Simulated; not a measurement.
MgS:
```cif
data_Mg4S4
_chemical_formula_sum 'Mg4 S4'
_space_group_name_H-M_alt 'Fm-3m'
_space_group_IT_number 225
_space_group_name_Hall '-F 4 2 3'
_cell_length_a 5.18146
_cell_length_b 5.18146
_cell_length_c 5.18146
_cell_angle_alpha 90.000
_cell_angle_beta 90.000
_cell_angle_gamma 90.000
loop_
_atom_site_label
_atom_site_type_symbol
_atom_site_symmetry_multiplicity
_atom_site_Wyckoff_symbol
_atom_site_fract_x
_atom_site_fract_y
_atom_site_fract_z
_atom_site_occupancy
Mg1 Mg 4 a 0.00000 0.00000 0.00000 1
S1 S 4 b 0.50000 0.50000 0.50000 1
```
(The first relaxation started from a trigonal, cinnabar-type cell of 6 atoms and ended in the rock-salt structure above. All later steps used the primitive cell of 2 atoms.)

A property workflow with PBEsol in a plane-wave PAW code, all on one shared machine, so costs are rough. They are CPU times relative to one bare SCF run on the 9×9×9 mesh.

```csv
step,"k-mesh, cutoff",relative cost
first relaxation (coarse mesh; 6-atom cell),"7×7×3, 420 eV",[?]
final relaxation,"9×9×9, 420 eV",2
"SCF, bands and DOS","9×9×9, 420 eV",5
effective masses,"9×9×9, 420 eV",[?]
optical spectrum (independent particles),"8×8×8, 420 eV",8
HSE06 SCF and levels,"7×7×7, 420 eV",[?]
elastic tensor (finite strains),"9×9×9, 420 eV",9
"phonons at Γ (DFPT) with ε∞, Born charges","9×9×9, 420 eV",30
ε∞ and Born charges (DFPT),"9×9×9, 420 eV",20
"phonon dispersion (DFPT) with ε∞, Born charges","8×8×8 (q 4×4×4), 420 eV",100
six volumes for the equation of state,"9×9×9, 420 eV",6
```

Task: Estimate the withheld costs.

Result: 
- HSE06 SCF and levels, relative cost: 60
- effective masses, relative cost: 1
- first relaxation (coarse mesh; 6-atom cell), relative cost: 30

What the dearer levels buy for the gap:

| level | k-mesh, cutoff | gap (eV) | cost per irreducible k-point (with the extra band points) |
|---|---|---|---|
| PBEsol | 9×9×9, 420 eV | 2.73 | 1 |
| HSE06 | 7×7×7, 420 eV | 3.83 | 100 |

Two routes to the bulk modulus. The equation of state gives 78.1 GPa at cost 6; the elastic tensor gives K_Reuss = 78.2 GPa at cost 9, with the shear constants besides. The costs lie within a factor of two. The moduli differ by 0.1 %.

Two routes to ε∞ (mean of the diagonal, meshes as listed). Independent particles give 6.08 at cost 8; DFPT with local fields gives 5.53 at cost 30 (that run also yields Born charges and phonons).

The final PBEsol relaxation kept the cubic symmetry; phonons on a q-mesh show no instability.

Potentials: the earlier of the program's two PAW sets. The files were generated under PBE; for other functionals the program regenerates the frozen cores, and for LDA and PBEsol the local potential too.
